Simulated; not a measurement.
Input and command of a plane-wave DFT calculation:

```yaml
crystal:
  lattice:
    - [0.0, 2.982525, 2.7694875]
    - [2.982525, 0.0, 2.7694875]
    - [2.982525, 2.982525, 0.0]
  atoms:
    - { symbol: Sn, position: [0.0, 0.0, 0.0] }
    - { symbol: As, position: [0.5, 0.5, 0.5] }
basis:
  ecutwfc: 420
kpoints:
  mp_grid: { grid: [14, 14, 14] }
hamiltonian:
  xc: pbesol
scf:
  occupations: { method: gaussian, width: 0.15 }
output:
  forces: true
  stress: true
  eigenvalues: true
```

```bash
dft run input.yaml --threads 1 --pin off --max-ram 2560MiB --backend cpu --events-out ev --progress --plain --runs-dir out
```

Processor: Arm Neoverse V1, 1 thread, on a host shared with other jobs.

Q: Estimate time, memory and problem size.

A: About 12 s on 1 thread of Arm Neoverse V1, on a shared host, peak memory 0.46 GiB. It solves 19 bands at 244 k points (the mesh reduced by symmetry) with about 949 plane waves, in 8 SCF iterations.
